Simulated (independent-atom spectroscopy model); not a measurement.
In₃Pd₂: photoelectron survey

Material: In₃Pd₂, density 9.231 g/cm³ (from a DFT-relaxed cell). Simulated survey. Each area is atoms × Dirac-Hartree-Slater cross section × dipole angular factor (unpolarised light) × TPP-2M mean free path, with flat transmission and tabulated elemental binding energies, so there are no chemical shifts. The TPP-2M gap parameter is set to 0, which shortens the paths if the solid is an insulator. Listed are full shells bound by more than 14 eV, with kinetic energy above 150 eV and area above 1 % of the strongest (a doublet is listed only if both partners pass the cuts on binding and kinetic energy, and then whole if its stronger partner passes 1 %); Auger lines and the 2s levels of N, O and F are left out, and shallow levels are bands in real solids.

Input settings:

```yaml
task: "xps"
elements: ["In", "Pd"]
counts: [3, 2]
density: 9.231   # g/cm^3
photon_energy: 1486.7   # eV
source_analyser_angle: 45   # deg
valence_electrons: 29
tpp_gap_parameter: 0.0   # eV
```

Conditions: photon energy 1486.7 eV, 45° between source and analyser.

```csv
binding energy (eV),assignment,relative intensity
16.9,In 4d5/2,13.1
17.7,In 4d3/2,9.1
50.9,Pd 4p3/2,7.5
55.7,Pd 4p1/2,3.9
73.5,In 4p,21.8
87.1,Pd 4s,3.4
122.9,In 4s,6.2
335.2,Pd 3d5/2,51.4
340.5,Pd 3d3/2,35.3
443.9,In 3d5/2,100.0
451.4,In 3d3/2,68.6
532.3,Pd 3p3/2,34.8
559.9,Pd 3p1/2,17.1
665.3,In 3p3/2,54.8
671.6,Pd 3s,10.9
703.2,In 3p1/2,26.2
827.2,In 3s,15.8
```

**Question.** How do the shares of the listed intensity compare with the atomic fractions?

**Answer.** In: 65.8 % of the intensity, 60.0 % of the atoms; Pd: 34.2 % of the intensity, 40.0 % of the atoms. Subshell cross sections and mean free paths differ from peak to peak.
